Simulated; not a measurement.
CuI:
```yaml
crystal:
  lattice:
    - [4.18701, 0.00000, 0.00000]
    - [-2.09351, 3.62606, 0.00000]
    - [0.00000, 0.00000, 6.89761]
  atoms:
    - { symbol: Cu, position: [0.66667, 0.33333, 0.87373] }
    - { symbol: Cu, position: [0.33333, 0.66667, 0.37373] }
    - { symbol: I, position: [0.66667, 0.33333, 0.50127] }
    - { symbol: I, position: [0.33333, 0.66667, 0.00127] }
```

Relaxed with PBEsol. Special points in fractions of this cell's reciprocal vectors: Γ (0.000, 0.000, 0.000); M (0.500, 0.000, 0.000); K (0.333, 0.333, 0.000); A (0.000, 0.000, 0.500); L (0.500, 0.000, 0.500); H (0.333, 0.333, 0.500).

Question: List the band energies nearest the valence-band maximum at these points for DFT-PBEsol with PAW potentials.

Answer: In eV from the valence-band maximum; about four levels below and three above (degenerate sets whole), none deeper than 8.9 eV; points with the same levels are listed once.

```
k                          below                          above
-  -----------------------------  -----------------------------
Γ    -0.81 -0.81 -0.09 0.00 0.00            1.22 2.01 4.77 4.77
M        -1.83 -1.76 -1.16 -0.80                 2.55 2.94 3.94
K  -1.80 -1.80 -1.50 -1.50 -1.43                 3.03 4.58 4.58
A        -0.44 -0.44 -0.44 -0.44  2.35 2.35 5.19 5.19 5.19 5.19
L        -1.34 -1.34 -1.32 -1.32            2.42 2.42 3.86 3.86
H        -1.79 -1.79 -1.24 -1.24            3.22 3.22 4.91 4.91
```

Space group P6_3mc (wurtzite). The first step of the workflow began from a Materials Project structure, measured or hypothetical; the Crystallography Open Database files this formula in space group No. 186, but the cells were not matched. It is not the phase usual at ambient conditions (space group No. 216). The PBEsol relaxation kept the symmetry of its start; whether a distortion lowers the energy is not shown. The run is not spin-polarised. Spin–orbit coupling is left out wherever it is not named.

Potentials: the later of the program's two PAW sets.
